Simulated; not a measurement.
A starting guess for Mn:

```yaml
crystal:
  lattice:
    - [2.53848, 0.00000, 0.00000]
    - [-1.26924, 2.19839, 0.00000]
    - [0.00000, 0.00000, 4.12146]
  atoms:
    - { symbol: Mn, position: [0.33333, 0.66667, 0.25000], spin: 4.0 }
    - { symbol: Mn, position: [0.66667, 0.33333, 0.75000], spin: 4.0 }
```

### Question
What pressure does LDA (plane waves, PAW) find here?

### Answer
-33.4 GPa.

### Question
Cell and atoms are relaxed under the start's symmetry. What changes?

### Answer
The volume shrinks by 12.7 % and the energy changes by -172 meV/atom; space group P6_3/mmc. Structure at the end of this first relaxation, on a 15×15×8 k-mesh:
```yaml
crystal:
  lattice:
    - [2.42930, 0.00000, 0.00000]
    - [-1.21465, 2.10383, 0.00000]
    - [0.00000, 0.00000, 3.93059]
  atoms:
    - { symbol: Mn, position: [0.33333, 0.66667, 0.25000] }
    - { symbol: Mn, position: [0.66667, 0.33333, 0.75000] }
```

A made-up cell: these elements were put on the sites of a structure type; the Crystallography Open Database copy checked does not list it. It is not the phase usual at ambient conditions (space group No. 217). Symmetry was held in the LDA relaxation; its stability against distortions is not shown here. The workflow began spin-polarised and lost its moments.

Potentials: the later of the program's two PAW sets.
